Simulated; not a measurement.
The relaxed structure here is a generated cell of CoSn3: the first start was made by placing the elements on the sites of a structure type, and the end was not matched to a known phase here, so it may be hypothetical.

A relaxed structure of CoSn₃. Space group Pm-3m (No. 221), Cu3Au type. Method: PBEsol (plane waves to 420 eV, PAW, scalar-relativistic).

Space group Pm-3m (No. 221); a = 4.3989 Å, b = 4.3989 Å, c = 4.3989 Å, α = 90.00°, β = 90.00°, γ = 90.00°

```
atom  site  symmetry       x       y       z
----  ----  --------  ------  ------  ------
Sn      3c    4/mm.m  0.0000  0.5000  0.5000
Co      1a      m-3m  0.0000  0.0000  0.0000
```

For CoSn3, the volume per atom comes out as 21.28 Å³ and the band gap is zero (metallic). The density of states at the Fermi level is about 1.1 states/eV/atom (0.05 eV Fermi–Dirac broadening, 11×11×11 k-mesh) and the magnetic moment comes out as net 0.31 μB/atom, ferromagnetic. The shortest distances is Sn–Sn 3.11 Å; Co–Sn 3.11 Å and the k-mesh comes out as 11×11×11.

Spin state reached: ferromagnetic (net 0.31 μB/atom), from parallel starting moments; other spin orders were not run from this start.

The run could not lose the symmetry of its start, so the end can be a saddle point.

All atoms sit on sites fixed by symmetry, so only the cell could relax.
